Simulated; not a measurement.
GaAs:
```cif
data_As4Ga4
_chemical_formula_sum 'Ga4 As4'
_space_group_name_H-M_alt 'P 1'
_space_group_IT_number 1
_cell_length_a 6.91613
_cell_length_b 6.91613
_cell_length_c 4.00384
_cell_angle_alpha 90.000
_cell_angle_beta 90.000
_cell_angle_gamma 90.000
loop_
_space_group_symop_operation_xyz
  'x, y, z'
loop_
_atom_site_label
_atom_site_type_symbol
_atom_site_fract_x
_atom_site_fract_y
_atom_site_fract_z
_atom_site_occupancy
Ga1 Ga 0.32403 0.67597 0.00000 1
Ga2 Ga 0.67597 0.32403 0.00000 1
Ga3 Ga 0.82403 0.82403 0.50000 1
Ga4 Ga 0.17597 0.17597 0.50000 1
As1 As 0.31783 0.31783 0.00000 1
As2 As 0.68217 0.68217 0.00000 1
As3 As 0.18217 0.81783 0.50000 1
As4 As 0.81783 0.18217 0.50000 1
```

Relaxed with PBEsol.

### Question
Decompose the optical modes at the zone centre into irreducible representations, and say which are infrared and Raman allowed.

### Answer
Point group 4/mmm: Γ_opt = 2A1g + 2A2g + A2u + 2B1g + 2B1u + 2B2g + 2Eg + 3Eu. Infrared: A2u, Eu. Raman: A1g, B1g, B2g, Eg.

### Question
Assign frequencies (DFPT, PBEsol (plane waves, PAW); without the LO–TO term).

### Answer
B1g 16, Eg 51, B1u 75, A2g 87, A1g 107, Eu 161, B1g 208, A2g 218, Eu 221, B2g 226, B2g 227, B1u 252, Eu 258, Eg 259, A2u 277, A1g 280 cm⁻¹.

Subscripts of B labels follow the axes of the standard setting.

Space group P4_2/mnm. The start of the workflow was typed in or built on a structure type; neither database checked (COD, Materials Project) lists it. It is not the phase usual at ambient conditions (space group No. 216). The cell was relaxed with PBEsol under the symmetry of its start; of distortions, only those at the zone centre were tested. The volume moved by 16 % from the start of the relaxation.

Potentials: the earlier of the program's two PAW sets. The files were generated under PBE; for other functionals the program regenerates the frozen cores, and for LDA and PBEsol the local potential too.
